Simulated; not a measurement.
Crystals of one structure type (rutile), relaxed and computed with DFT-PBEsol with PAW potentials.

```csv
crystal,a (Å),V (Å³/atom),ΔH_f (eV/atom),gap (eV),spin order and moments (μB),B₀ by P(V) fit (GPa)
SiO2,4.195,7.85,-2.74,5.35,not spin-polarised,278
VO2,4.536,9.61,-2.39,none,ferromagnetic; net 0.33 per atom; largest site about 1.1,243
CrO2,(withheld),(withheld),(withheld),(withheld),(withheld),(withheld)
NbO2,4.926,11.65,-2.55,none,not spin-polarised,250
IrO2,4.471,10.51,-0.84,none,not spin-polarised,290
```

Some entries are withheld; supply them.


- CrO2, a (Å): 4.392
- CrO2, V (Å³/atom): 9.29
- CrO2, ΔH_f (eV/atom): -1.93
- CrO2, gap (eV): none
- CrO2, spin order and moments (μB): ferromagnetic; net 0.67 per atom; largest site about 2.1
- CrO2, B₀ by P(V) fit (GPa): 253

Spin orders computed, not proven ground states: VO2, rutile ferromagnetic; CrO2, rutile ferromagnetic. Not the usual ambient phase: SiO2, rutile; VO2, rutile. Relaxed far from the usual cell of the phase: NbO2, rutile. All cells were relaxed under the symmetry of their starts (and spin orders); stability against distortions was not tested throughout. Rows with no word on spin ran without spin polarisation. No Hubbard U is applied. Scalar-relativistic: spin–orbit coupling is off unless named, which matters more the heavier the elements.

Potentials: the later of the program's two PAW sets.

Formation energies count from the lowest solids of the elements computed at the same level, not from gases.
